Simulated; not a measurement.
## Putting H into TiRh$_{3}$

Level of theory: DFT PBE, scalar-relativistic, plane waves, PAW.

Plane waves to 420 eV, a k mesh through Γ of 10×10×10 on the computed 4-atom cell and Gaussian smearing (0.10 eV); no spin polarisation for the host; each changed cell takes a mesh and smearing chosen by its own gap and starts from the host's moments or customary ones, or runs without spin. Cells and atoms are relaxed to the nearest stationary point that keeps the symmetry of their start (forces under 0.02 to 0.04 eV/Å, stress under 0.1 to 0.2 GPa); energies are at zero smearing, without zero-point or thermal terms.

Relaxed host (gap on the mesh 0 eV):

```
CELL_PARAMETERS angstrom
3.84832 0.00000 0.00000
0.00000 3.84832 0.00000
0.00000 0.00000 3.84832
ATOMIC_POSITIONS crystal
Ti 0.00000 0.00000 0.00000
Rh 0.00000 0.50000 0.50000
Rh 0.50000 0.00000 0.50000
Rh 0.50000 0.50000 0.00000
```

Cases: (1) 1 H in a 1×1×1 repeat of the cell, at (0.500 0.500 0.500) in fractions of that repeat, 1.92 Å from the nearest atom of the relaxed host; (2) 3 H in a 1×1×1 repeat of the cell, at (0.000 0.000 0.500), (0.500 0.000 0.000), (0.000 0.500 0.000) in fractions of that repeat, 1.92 Å from the nearest atom of the relaxed host; (3) 1 H in a 2×1×1 repeat of the cell, at (0.250 0.500 0.500) in fractions of that repeat, 1.92 Å from the nearest atom of the relaxed host; (4) 1 H in a 2×1×1 repeat of the cell, at (0.000 0.000 0.500) in fractions of that repeat, 1.92 Å from the nearest atom of the relaxed host.

Question: Give the energy per H taken from half an H2 molecule (negative: uptake is favourable), the swelling and the final surroundings.

Answer:
| case | formula | energy per H (eV) | ΔV (%) | principal strains (%) | nearest host atoms of the first H |
| --- | --- | --- | --- | --- | --- |
| 1 | TiHRh3 | -0.19 | +4.2 | +1.4 +1.4 +1.4 | 6 (Rh) from 1.95 Å |
| 2 | TiH3Rh3 | 0.17 | +12.1 | +3.9 +3.9 +3.9 | 6 (RhTi) from 2.00 Å |
| 3 | Ti2HRh6 | -0.23 | +2.1 | +0.7 +0.7 +0.7 | 6 (Rh) from 1.94 Å |
| 4 | Ti2HRh6 | -0.02 | +1.9 | +2.1 -0.1 -0.1 | 6 (RhTi) from 1.92 Å |

Each ion keeps what symmetry its start has, so a lower place off a symmetric site can be missed, above all for H.

Relaxed structure of case 3, the lowest per ion:

```cif
data_structure
_symmetry_space_group_name_H-M 'P4/mmm'
_symmetry_Int_Tables_number 123
_cell_length_a 3.8750
_cell_length_b 3.8750
_cell_length_c 7.7469
_cell_angle_alpha 90.000
_cell_angle_beta 90.000
_cell_angle_gamma 90.000
_cell_volume 116.33
loop_
_atom_site_label
_atom_site_type_symbol
_atom_site_symmetry_multiplicity
_atom_site_Wyckoff_symbol
_atom_site_fract_x
_atom_site_fract_y
_atom_site_fract_z
_atom_site_occupancy
Ti1 Ti 2 g 0.00000 0.00000 0.74436 1
Rh1 Rh 2 h 0.50000 0.50000 0.25362 1
Rh2 Rh 2 f 0.00000 0.50000 0.00000 1
Rh3 Rh 2 e 0.00000 0.50000 0.50000 1
H1 H 1 c 0.50000 0.50000 0.00000 1
```

Spin polarisation was left out, and a magnetic state may lie lower.

Cost: 5 runs of about 4.1 core-minutes in all, on Arm Neoverse V1 (shared hosts).